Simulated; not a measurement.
## A decomposition energy, worked out: Sr4I3

These are results of an electronic-structure code, DFT PBE, scalar-relativistic, plane waves, PAW, not measurements. Settings: cutoff 420 eV, Γ-centred meshes spaced at most about 0.3 Å⁻¹, and about 0.25 Å⁻¹ or finer for metals (2π included), Gaussian smearing. No spin polarisation.

Energies over the elements count from the elements' standard structures at the same level, with no fitted energy shifts.

These are static total energies at zero pressure. These runs have no spin–orbit coupling, which can matter for I. In Sr4I3 P4/mmm an odd number of electrons in the primitive cell allows no gap without spin; a larger cell or a magnetic state could open one. A magnetic state wasn't ruled out in cells without spin, among them Sr4I3 P4/mmm. The reference form of I is held partly by dispersion forces, which this level lacks.

A trial structure of Sr4I3 (reached from: ordered vacancies on the anion sites of caesium chloride; relaxed: space group P4/mmm (No. 123), a = 5.912 Å, c = 8.357 Å) has a formation energy of -0.723 eV/atom. At its composition the lowest mixture among the elements and 1 reference phase computed alike (others may be missing) consists of these:

```csv
phase,source,ΔE_f (eV/atom)
Sr (solid),element,0.000
SrI2 (Pnma),COD,-1.718
```

**Question.** Write the balanced decomposition and find its energy per atom, per formula unit and per mole of formula units.

**Answer.** Balancing Sr and I gives 2 Sr4I3 → 5 Sr + 3 SrI2. The left side holds 14 atoms, and the products take 5/14 (Sr) and 9/14 (SrI2) of them. The mixture therefore lies at 5/14 × (0.000) + 9/14 × (-1.718) = -1.104 eV/atom. The reaction energy is -1.104 − (-0.723) = -0.381 eV/atom. Times 7 atoms that is -2.667 eV per Sr4I3, and times 96.485 it is -257 kJ per mole of Sr4I3. Decomposition is downhill, so the trial structure is unstable against this mixture.
